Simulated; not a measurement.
RhPb (CsCl type), relaxed with PBE (plane waves, PAW): a = b = c = 3.382 Å, α = β = γ = 90.00°.

| Quantity | Value |
|---|---|
| ΔH_f (eV/atom) | 0.14 |
| B₀ by P(V) fit (GPa) | 114 |

Task: The same phase is relaxed and computed with PBEsol in the same code. What are the cell and these values now?

Result: a = b = c = 3.3232 Å, α = β = γ = 90.00°.

ΔH_f (eV/atom): 0.12
B₀ by P(V) fit (GPa): 136

Constructed cells (a structure type filled with these elements, in neither database checked): RhPb, CsCl type. All cells were relaxed under the symmetry of their starts (and spin orders); stability against distortions was not tested throughout. Rows with no word on spin ran without spin polarisation. Spin–orbit coupling is left out wherever it is not named.

Potentials: the earlier of the program's two PAW sets. The files were generated under PBE; for other functionals the program regenerates the frozen cores, and for LDA and PBEsol the local potential too.

The program is a plane-wave DFT code.

Formation energies count from the lowest solids of the elements computed at the same level, not from gases.
